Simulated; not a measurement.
**WAs$_{4}$Ge$_{2}$ as a free-standing sheet: computed properties**

WAs$_{4}$Ge$_{2}$:
```
CELL_PARAMETERS angstrom
      3.64983     0.00000     0.00000
     -1.82491     3.16084     0.00000
      0.00000     0.00000    46.00000
ATOMIC_POSITIONS crystal
  As 0.33333 0.66667 0.39109
  Ge 0.66667 0.33333 0.41608
  As 0.66667 0.33333 0.46839
  W  0.00000 0.00000 0.50000
  As 0.66667 0.33333 0.53161
  Ge 0.66667 0.33333 0.58392
  As 0.33333 0.66667 0.60891
```
The layer is periodic in x and y and isolated along z.

Method: r²SCAN+D4 in a plane-wave PAW code. Lattice and atoms are relaxed at this level; other levels are named.

Structure:

```json
{
  "In-plane lattice": "a = 3.650 Å",
  "distance_between_the_outermost_nuclei": "10.02 Å"
}
```

Electronic structure:

```json
{
  "band_gap": "0.51 eV (direct)",
  "valence_band_maximum": "at K",
  "conduction_band_minimum": "at K",
  "Ionisation potential (Kohn–Sham)": "5.00 eV",
  "Electron affinity (Kohn–Sham)": "4.49 eV",
  "Electron effective mass, in the valley at K": "0.28 mₑ",
  "Hole effective mass, in the valley at K": "0.27 mₑ",
  "Electron effective mass with spin–orbit coupling, in the valley at K": "0.10 mₑ",
  "Hole effective mass with spin–orbit coupling, in the valley at K": "0.10 mₑ",
  "Gap with spin–orbit coupling": "0.21 eV",
  "HSE06 gap on the r²SCAN+D4 cell": "0.68 eV",
  "HSE06 ionisation potential": "5.09 eV"
}
```

Charges:

```json
{
 "bader_charges": "As -0.60 to -0.34, Ge +0.47, W +0.95 e"
}
```

Space group P-6m2 (MA2Z4 (prismatic core, outer Z over the empty site)-type). The layer was typed in or built on a layer type; whether it exists free-standing was not checked. The r²SCAN+D4 relaxation kept the symmetry of its start; its stability against distortions is not shown here. The run is not spin-polarised. Scalar-relativistic: spin–orbit coupling is off unless named, which matters more the heavier the elements.

Potentials: the later of the program's two PAW sets.
